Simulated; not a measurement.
Ti₃F₂N₂:
```
CELL_PARAMETERS angstrom
      3.02535     0.00000     0.00000
     -1.51268     2.62003     0.00000
      0.00000     0.00000    41.00000
ATOMIC_POSITIONS crystal
  F  0.00000 0.00000 0.41234
  Ti 0.33333 0.66667 0.44324
  N  0.66667 0.33333 0.46942
  Ti 0.00000 0.00000 0.50000
  N  0.33333 0.66667 0.53058
  Ti 0.66667 0.33333 0.55676
  F  0.00000 0.00000 0.58766
```
The layer is periodic in x and y and isolated along z.

Relaxed with PBE.

Q: Tabulate the total density of states from PBE (plane waves, PAW).

A: States/eV per cell of 7 atoms, means over 0.25 eV bins, energy of the bin centre from the Fermi level.

| E (eV) | total |
|---|---|
| -7.85 | 5.87 |
| -7.60 | 11.25 |
| -7.35 | 8.04 |
| -7.10 | 12.41 |
| -6.85 | 3.71 |
| -6.60 | 6.22 |
| -6.35 | 0.79 |
| -6.10 | 3.37 |
| -5.85 | 4.41 |
| -5.60 | 5.19 |
| -5.35 | 8.55 |
| -5.10 | 7.30 |
| -4.85 | 5.32 |
| -4.60 | 3.49 |
| -4.35 | 2.54 |
| -4.10 | 0.80 |
| -3.85 | 0.02 |
| -3.60 | 0.00 |
| -3.35 | 0.00 |
| -3.10 | 0.00 |
| -2.85 | 0.00 |
| -2.60 | 0.60 |
| -2.35 | 0.74 |
| -2.10 | 0.83 |
| -1.85 | 0.92 |
| -1.60 | 1.03 |
| -1.35 | 1.15 |
| -1.10 | 1.33 |
| -0.85 | 1.32 |
| -0.60 | 1.78 |
| -0.35 | 2.75 |
| -0.10 | 3.71 |
| 0.15 | 5.23 |
| 0.40 | 4.57 |
| 0.65 | 5.07 |
| 0.90 | 4.77 |
| 1.15 | 6.26 |
| 1.40 | 11.70 |
| 1.65 | 9.31 |
| 1.90 | 6.06 |
| 2.15 | 8.85 |
| 2.40 | 2.96 |
| 2.65 | 5.05 |
| 2.90 | 6.68 |
| 3.15 | 8.41 |
| 3.40 | 3.36 |
| 3.65 | 1.12 |
| 3.90 | 4.28 |
| 4.15 | 3.48 |

Space group P-3m1 (M3X2T2 MXene-type). The layer was typed in or built on a layer type; whether it exists free-standing was not checked. The cell was relaxed with PBE under the symmetry of its start; its stability against distortions is not shown here. The run is not spin-polarised. Without spin polarisation and U, an open-shell compound can come out a false metal.

Potentials: the later of the program's two PAW sets.
